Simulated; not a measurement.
BaGaSnH (space group P3m1)

```xyz
4
Lattice="4.5441 0.0000 0.0000 -2.2721 3.9353 0.0000 0.0000 0.0000 5.3212" Properties=species:S:1:pos:R:3 pbc="T T T"
Ba     0.0000     2.6236     5.3021
Ga     0.0000     0.0000     2.2083
Sn     2.2721     1.3118     2.8703
H      0.0000     0.0000     0.4943
```

The slice is a (0001) plane (indices of the conventional cell) through the point (0.000, 0.000, 0.415) (fractional), spanned by u = [110] and v = [1 -1 0] in vectors of this cell: u (4.54 Å) and v (7.87 Å, at 90° to u). It covers one period; positions are fractions (u, v).

Calculation: r2SCAN+rVV10 (plane waves to 500 eV, PAW, scalar-relativistic). k mesh 8×8×6. Inside the PAW spheres the values are not all-electron values, and peaks at nuclei hang on which shells count as valence. BaGaSnH was relaxed with its symmetry unable to fall.

**Question.** Sketch the valence electron density on this plane as a map.

**Answer.** 
| v \ u | 0.00 | 0.12 | 0.25 | 0.38 | 0.50 | 0.62 | 0.75 | 0.88 |
|---|---|---|---|---|---|---|---|---|
| 0.93 | 0.4 | -0.2 | -0.8 | -1.1 | -1.3 | -1.1 | -0.8 | -0.2 |
| 0.86 | -0.5 | -0.6 | -1.0 | -1.4 | -1.5 | -1.4 | -1.0 | -0.6 |
| 0.79 | -0.4 | -0.6 | -0.9 | -1.3 | -1.5 | -1.3 | -0.9 | -0.6 |
| 0.71 | 0.2 | -0.2 | -0.7 | -1.0 | -1.1 | -1.0 | -0.7 | -0.2 |
| 0.64 | 0.3 | -0.1 | -0.6 | -0.7 | -0.6 | -0.7 | -0.6 | -0.1 |
| 0.57 | -0.3 | -0.5 | -0.5 | -0.2 | 0.4 | -0.2 | -0.5 | -0.5 |
| 0.50 | -0.8 | -0.8 | -0.6 | 0.4 | 1.7 | 0.4 | -0.6 | -0.8 |
| 0.43 | -1.3 | -1.1 | -0.8 | -0.2 | 0.4 | -0.2 | -0.8 | -1.1 |
| 0.36 | -1.5 | -1.4 | -1.0 | -0.6 | -0.5 | -0.6 | -1.0 | -1.4 |
| 0.29 | -1.5 | -1.3 | -0.9 | -0.6 | -0.4 | -0.6 | -0.9 | -1.3 |
| 0.21 | -1.1 | -1.0 | -0.7 | -0.2 | 0.2 | -0.2 | -0.7 | -1.0 |
| 0.14 | -0.6 | -0.7 | -0.6 | -0.1 | 0.3 | -0.1 | -0.6 | -0.7 |
| 0.07 | 0.4 | -0.2 | -0.5 | -0.5 | -0.3 | -0.5 | -0.5 | -0.2 |
| 0.00 | 1.7 | 0.4 | -0.6 | -0.8 | -0.8 | -0.8 | -0.6 | 0.4 |

Values: log₁₀ of the valence density in e/Å³. The scale is logarithmic, as a density can span decades between atoms and voids.
